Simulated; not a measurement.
CaAs₂Ru₂:
```xyz
5
Lattice="-2.1053 2.1053 5.2020 2.1053 -2.1053 5.2020 2.1053 2.1053 -5.2020" Properties=species:S:1:pos:R:3 pbc="T T T"
Ca     0.0000     0.0000     0.0000
As     0.0000     0.0000     3.8184
As     0.0000     0.0000     6.5856
Ru     2.1053     0.0000     2.6010
Ru     0.0000     2.1053     2.6010
```

This is the PBE-relaxed structure.

Task: All from PBE in a plane-wave PAW code, unless another level is named. Estimate the highest zone-centre frequency.

Result: 33.3 meV.

Task: And the bulk modulus (Birch–Murnaghan fit)?

Result: 89.3 GPa.

Space group I4/mmm. The first step of the workflow began from a Materials Project structure, measured or hypothetical; the Crystallography Open Database copy checked does not list it. Its standing as an ambient phase is unchecked. The PBE relaxation kept the symmetry of its start; of distortions, only those at the zone centre were tested. The run is not spin-polarised.

Potentials: the later of the program's two PAW sets.
